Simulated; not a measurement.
Notes on a calculation: TiAl3-type ThGe3

The computed numbers are results of PBE, scalar-relativistic (no spin polarisation) in a plane-wave PAW code at 420 eV, Γ-centred 12×12×12 mesh, 0.05 eV Gaussian smearing. The datasets are the program's generated set soft_2.

The structure was built from a prototype; whether the compound forms in it isn't claimed.

Starting cell:

```cif
data_structure
_symmetry_space_group_name_H-M 'P 1'
_symmetry_Int_Tables_number 1
_cell_length_a 5.9632
_cell_length_b 5.9632
_cell_length_c 5.9632
_cell_angle_alpha 135.455
_cell_angle_beta 135.455
_cell_angle_gamma 64.823
_cell_volume 102.86
loop_
_atom_site_label
_atom_site_type_symbol
_atom_site_fract_x
_atom_site_fract_y
_atom_site_fract_z
_atom_site_occupancy
Th1 Th 0.00000 0.00000 0.00000 1
Ge1 Ge 0.50000 0.50000 0.00000 1
Ge2 Ge 0.75000 0.25000 0.50000 1
Ge3 Ge 0.25000 0.75000 0.50000 1
```

The first steps of the search for zero pressure:

```csv
run,level,k-mesh,kind,V (Å³/atom),P (GPa),gap on the mesh (eV)
1,PBE,6×6×6,fixed cell,25.72,-9.3,metal
2,PBE,6×6×6,"shape and atoms relaxed, volume fixed",25.72,-8.9,metal
```

(1) At which volume does PBE reach zero pressure?

Answer:

(1) About 22.0 Å³/atom, about 15 % under the start.

The steps that followed:

```csv
run,level,k-mesh,kind,V (Å³/atom),P (GPa),E − E(final) (meV/atom),gap on the mesh (eV)
3,PBE,6×6×6,"shape and atoms relaxed, volume fixed",24.43,-6.7,–,metal
4,PBE,6×6×6,"shape and atoms relaxed, volume fixed",23.21,-3.8,–,metal
5,PBE,6×6×6,"shape and atoms relaxed, volume fixed",22.05,-0.3,–,metal
6,PBE,12×12×12,"shape and atoms relaxed, volume fixed",22.05,-0.4,0.2,metal
7,PBE,12×12×12,"shape and atoms relaxed, volume fixed",21.96,-0.1,0.0,metal
```

The cell is relaxed to zero pressure at this level.

The final structure (symmetry read at 0.01 Å). Symmetry: I4/mmm, No. 139, tetragonal system. Conventional cell: a = 4.245 Å, b = 4.245 Å, c = 9.748 Å, α = 90.00°, β = 90.00°, γ = 90.00°. Th (site symmetry 4/mmm) is surrounded by 12 Ge at 3.00 to 3.23 Å. Around Ge (site symmetry 4/mmm) lie 4 Th at 3.00 Å and 8 Ge at 3.23 Å. Ge (site symmetry -4m2) has 8 Ge at 3.00 to 3.23 Å and 4 Th at 3.23 Å as nearest neighbours. (Neighbours are counted to 15 % beyond the shortest distance.)

| atom | site | symmetry | x | y | z |
| --- | --- | --- | --- | --- | --- |
| Th | 2a | 4/mmm | 0.0000 | 0.0000 | 0.0000 |
| Ge | 2b | 4/mmm | 0.5000 | 0.5000 | 0.0000 |
| Ge | 4d | -4m2 | 0.0000 | 0.5000 | 0.2500 |

- At the final geometry the gap, band path included, is zero (metallic).
- The equation of state gives B0 = 77 GPa and B0′ = 4.4.
- Against the elements' standard states, run alike and uncorrected, the formation energy is -0.33 eV/atom.
- The runs in the table took roughly 5 core-minutes.

No spin–orbit coupling, a notable omission for heavy elements.
